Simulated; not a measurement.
## Ba₆LiNb₂IrCl₂O₁₂: Electric field gradients

The cell is a computed structure from the Materials Project (it need not be an observed phase).

```xyz
24
Lattice="5.9796 0.0000 0.0000 2.9884 5.5061 0.0000 0.0009 2.1543 14.8404" Properties=species:S:1:pos:R:3 pbc="T T T"
Ba    5.9784    4.1719    5.3548
Ba    5.9789    5.4001   11.6250
Ba    2.9895    3.4920    9.3929
Ba    2.9895    3.2040   13.3918
Ba    5.9758    3.9449    1.2425
Ba    2.9871    2.1680    3.1502
Li    2.9815    3.3345    0.0276
Nb    2.9885    7.0892   12.0603
Nb    5.9783    0.5782    2.7250
Ir    5.9775    0.1970    0.0147
Cl    2.9871    2.8689    6.2963
Cl    5.9792    4.7539    8.5408
O     7.6477    6.5795   13.7641
O     4.4637    2.2062   11.0841
O     7.4646    5.4559    3.7027
O     1.5157    2.2033   11.0815
O     2.9877    5.2264   11.4479
O     1.3710    1.3693    1.0752
O     5.9854    2.4114    3.4676
O     4.6074    1.3697    1.0793
O     2.9775    4.2958    1.5786
O     4.3047    6.5775   13.7646
O     4.4941    5.4442    3.6898
O     5.9841    3.4594   13.1568
```

Sites (sets of like atoms) are named by element and the number of their first atom in this list.

Method: Kohn–Sham DFT, r2SCAN, plane waves and PAW, scalar-relativistic, 500 eV cutoff, Γ-centred 4×4×2 k-points, Fermi–Dirac smearing 0.02 eV.

Conventions: |V_zz| ≥ |V_yy| ≥ |V_xx|, η = (V_xx − V_yy)/V_zz, C_Q = eQV_zz/h. ν_Q = 3|C_Q|/[2I(2I − 1)].

Ba-137: I = 3/2, Q = 236.0 mb; Li-6: I = 1, Q = -0.8080 mb; ⁹³Nb: I = 9/2, Q = -320.0 mb; Ir-193: I = 3/2, Q = 751.0 mb; ³⁵Cl: I = 3/2, Q = -81.12 mb; ¹⁷O: I = 5/2, Q = -25.58 mb. Quadrupole moments are those of Pyykkö's year-2017 table.

```tsv
site	atoms (order as listed)	first shell	C_Q (MHz)	η	ν_Q (MHz)
Ba1	1	3 O at 2.57–2.58 Å, 3 Cl at 3.24–3.40 Å	-66.3	0.29	33.2
Ba2	2	7 O at 2.47–3.00 Å, 1 Cl at 3.15 Å	-83.7	0.48	41.9
Ba3	3	3 O at 2.59–2.69 Å, 3 Cl at 3.16–3.36 Å	-75.7	0.49	37.9
Ba4	4	1 Li at 2.72 Å, 9 O at 2.73–3.02 Å	80.3	0.22	40.1
Ba5	5	11 O at 2.70–3.35 Å; also 2 Li at 3.28–3.29 Å, 1 Ba at 3.75 Å	-26.4	0.80	13.2
Ba6	6	7 O at 2.65–3.02 Å, 1 Cl at 3.22 Å	-39.5	0.69	19.8
Li	7	3 O at 1.82–2.04 Å; also 2 O at 2.75–2.76 Å	-0.005	0.75	0.007
Nb8	8	6 O at 1.91–2.21 Å	-35.4	0.63	1.48
Nb9	9	6 O at 1.90–2.29 Å	-30.4	0.31	1.27
Ir	10	6 O at 2.03–2.14 Å	192	0.70	96.0
Cl11	11	4 Ba at 3.16–3.40 Å	3.07	0.13	1.54
Cl12	12	4 Ba at 3.15–3.36 Å	3.42	0.52	1.71
O13	13	1 Li at 2.03 Å, 1 Ir at 2.14 Å, 1 Nb at 2.21 Å; also 3 Ba at 2.73–2.96 Å	-4.70	0.40	0.705
O14	14	1 Nb at 1.91 Å; also 3 Ba at 2.59–2.91 Å	1.05	0.29	0.158
O15	15	1 Nb at 1.90 Å; also 3 Ba at 2.57–3.25 Å	0.763	0.66	0.114
O16	16	1 Nb at 1.91 Å; also 3 Ba at 2.59–2.92 Å	1.05	0.30	0.157
O17	17	1 Nb at 1.96 Å; also 4 Ba at 2.69–3.00 Å	0.859	0.87	0.129
O18	18	1 Ir at 2.09 Å, 1 Nb at 2.29 Å, angle 77°; also 1 Li at 2.75 Å, 3 Ba at 2.75–3.01 Å	-5.75	0.51	0.862
O19	19	1 Nb at 1.98 Å; also 4 Ba at 2.58–3.02 Å	-0.926	0.82	0.139
O20	20	1 Ir at 2.09 Å, 1 Nb at 2.28 Å, angle 77°; also 3 Ba at 2.75–3.02 Å, 1 Li at 2.76 Å	-5.72	0.51	0.858
O21	21	1 Li at 1.82 Å, 1 Ir at 2.10 Å, 1 Nb at 2.12 Å; also 3 Ba at 2.65–3.04 Å	-5.16	0.23	0.774
O22	22	1 Li at 2.04 Å, 1 Ir at 2.14 Å, 1 Nb at 2.21 Å; also 3 Ba at 2.74–2.96 Å	-4.69	0.39	0.704
O23	23	1 Nb at 1.90 Å; also 3 Ba at 2.57–3.23 Å	0.768	0.65	0.115
O24	24	1 Ir at 2.03 Å, 1 Nb at 2.17 Å, 1 Ba at 2.47 Å; also 2 Ba at 3.01 Å	-4.43	0.38	0.665
```

At Ba2 and Ba6 V_zz points along its shortest bond, to O (within 5°) in each case. At O18 and O20 V_zz points along the shorter of its two bonds, to Ir (within 4°) in each case. At Ba4 V_zz points along its one bond to Li (within 2°).

The largest force is 0.8 eV/Å, so the atoms aren't at the calculated equilibrium and relaxing them would move these values. Spin–orbit coupling is left out, which by the program's warning shifts gradients at and beside heavy atoms such as Ir by some per cent, and by up to a factor of two. With these PAW files V_zz is typically within 2 to 3 % of all-electron values, but misses above 10 % occur on Li.

Run time: the run behind this (24 atoms in its input) took 8.3 min of wall time on 2 threads of Intel Xeon at 2.5 GHz (Skylake/Cascade Lake), with a peak memory of 2.5 GiB. The command was `dft run input.yaml --threads 2 --pin off --max-ram 5120MiB --backend cpu --events-out ev --progress --plain --runs-dir out`. The host was shared with other jobs. The program was a development build.
